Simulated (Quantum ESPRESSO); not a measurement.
# Quadrupole interaction in Si₃N₄

```yaml
crystal:
  lattice:
    - [7.75224, 0.00000, 0.00000]
    - [-3.87612, 6.71364, 0.00000]
    - [0.00000, 0.00000, 5.61885]
  atoms:
    - { symbol: Si, position: [0.08184, 0.56959, 0.19640] }
    - { symbol: Si, position: [0.43041, 0.51225, 0.19640] }
    - { symbol: Si, position: [0.48775, 0.91816, 0.19640] }
    - { symbol: Si, position: [0.56959, 0.08184, 0.69640] }
    - { symbol: Si, position: [0.51225, 0.43041, 0.69640] }
    - { symbol: Si, position: [0.91816, 0.48775, 0.69640] }
    - { symbol: Si, position: [0.91377, 0.16719, 0.98848] }
    - { symbol: Si, position: [0.83281, 0.74658, 0.98848] }
    - { symbol: Si, position: [0.25342, 0.08623, 0.98848] }
    - { symbol: Si, position: [0.16719, 0.91377, 0.48848] }
    - { symbol: Si, position: [0.74658, 0.83281, 0.48848] }
    - { symbol: Si, position: [0.08623, 0.25342, 0.48848] }
    - { symbol: N, position: [0.34445, 0.39000, 0.46907] }
    - { symbol: N, position: [0.61000, 0.95445, 0.46907] }
    - { symbol: N, position: [0.04555, 0.65555, 0.46907] }
    - { symbol: N, position: [0.39000, 0.34445, 0.96907] }
    - { symbol: N, position: [0.95445, 0.61000, 0.96907] }
    - { symbol: N, position: [0.65555, 0.04555, 0.96907] }
    - { symbol: N, position: [0.00000, 0.00000, 0.98901] }
    - { symbol: N, position: [0.00000, 0.00000, 0.48901] }
    - { symbol: N, position: [0.99638, 0.31473, 0.73485] }
    - { symbol: N, position: [0.68527, 0.68165, 0.73485] }
    - { symbol: N, position: [0.31835, 0.00362, 0.73485] }
    - { symbol: N, position: [0.31473, 0.99638, 0.23485] }
    - { symbol: N, position: [0.68165, 0.68527, 0.23485] }
    - { symbol: N, position: [0.00362, 0.31835, 0.23485] }
    - { symbol: N, position: [0.66667, 0.33333, 0.64075] }
    - { symbol: N, position: [0.33333, 0.66667, 0.14075] }
```
The cell comes from the Materials Project (a computed structure). It is Si3N4 in P31c; whether this form has been observed was not checked. Stability against distortions was not tested. Forces on the atoms reach 0.12 eV/Å at this level.

Convention: |Vzz| is the largest principal value, η_Q = (Vxx − Vyy)/Vzz, |C_Q| = |eQVzz/h|. Cores are frozen. Against all-electron runs on small test molecules, this scheme's |Vzz| missed by −6 % on Si, under 1 % on N. Static lattice: thermal averaging is not included.

Quadrupole moments taken as inputs (sizes, barn, from the tables of PySCF and pymatgen): ¹⁴N 0.0204.

Problem. What do the calculations give at each independent site (field gradients by a PBE PAW density (pw.x of a modified build of Quantum ESPRESSO, JTH datasets) with the all-electron reconstruction of Petrilli and co-workers, 25 Ha, k-mesh 4×4×4 through Γ)?

Solution. 
| site | site symmetry | Vzz (a.u.) | η_Q | ∣C_Q∣ (MHz) |
|---|---|---|---|---|
| Si1 (atoms 1, 2, 3, 4, 5, 6) | 1 | -0.143 | 0.83 | – |
| Si2 (atoms 7, 8, 9, 10, 11, 12) | 1 | 0.088 | 0.66 | – |
| N1 (atoms 13, 14, 15, 16, 17, 18) | 1 | -0.447 | 0.10 | 2.14 (¹⁴N) |
| N2 (atoms 19, 20) | 3 | -0.544 | 0.00 | 2.61 (¹⁴N) |
| N3 (atoms 21, 22, 23, 24, 25, 26) | 1 | -0.430 | 0.12 | 2.06 (¹⁴N) |
| N4 (atoms 27, 28) | 3 | -0.370 | 0.00 | 1.78 (¹⁴N) |
